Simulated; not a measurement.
Starting cell, hypothetical SiGe (CsCl type):

```
SiGe
1.0
    6.39953     0.00000     0.00000
    3.19976     3.19976     0.00000
    0.00000     0.00000     3.19976
Ge Si
2 2
Direct
  0.00000   0.00000   0.00000
  0.50000   0.00000   0.00000
  0.00000   0.50000   0.50000
  0.50000   0.50000   0.50000
```

A phonon eigenvector at M = (0.5, 0.5, 0.0) is frozen into this cell: atom i moves by Q times the vector below, so Q is the largest atomic displacement, in Å. The cell is held. (q is in reciprocal vectors of the primitive cell; the cell shown is doubled to hold the pattern.)

```tsv
atom	x	y	z
Si3	0.000	0.000	-1.000
Si4	0.000	0.000	1.000
```

Atoms not listed stay in place.

Method: PBEsol (plane waves to 420 eV, PAW, scalar-relativistic). k mesh 15×15×15 (Γ-centred), Fermi-Dirac smearing 0.05 eV. Energies are smeared free energies. With partly filled bands, energies and forces of such displacements shift with the k mesh and the smearing. SiGe was placed on the CsCl prototype; in this space group it isn't among the measured cells at hand, so it is a hypothetical phase, unless it forms under other conditions. SiGe was relaxed with its symmetry unable to fall. ΔE is measured from the undisplaced structure.

```json
[
 {"Q (Å)": "-0.660", "ΔE (meV/cell)": "174"},
 {"Q (Å)": "-0.440", "ΔE (meV/cell)": "-33"},
 {"Q (Å)": "-0.220", "ΔE (meV/cell)": "-32"},
 {"Q (Å)": "0.000", "ΔE (meV/cell)": "0"},
 {"Q (Å)": "0.220", "ΔE (meV/cell)": "-32"},
 {"Q (Å)": "0.440", "ΔE (meV/cell)": "-33"},
 {"Q (Å)": "0.660", "ΔE (meV/cell)": "174"}
]
```

Q: Which DFPT wavenumber at M = (0.5, 0.5, 0.0) belongs to this mode?
A) 86i cm⁻¹
B) 68i cm⁻¹
C) 25i cm⁻¹

A: A, 86i cm⁻¹. The curvature of the scan gives 93i cm⁻¹

(For displaced atoms, the force is minus the slope of the energy, and its curvature is a force constant, which sets phonon frequencies.)
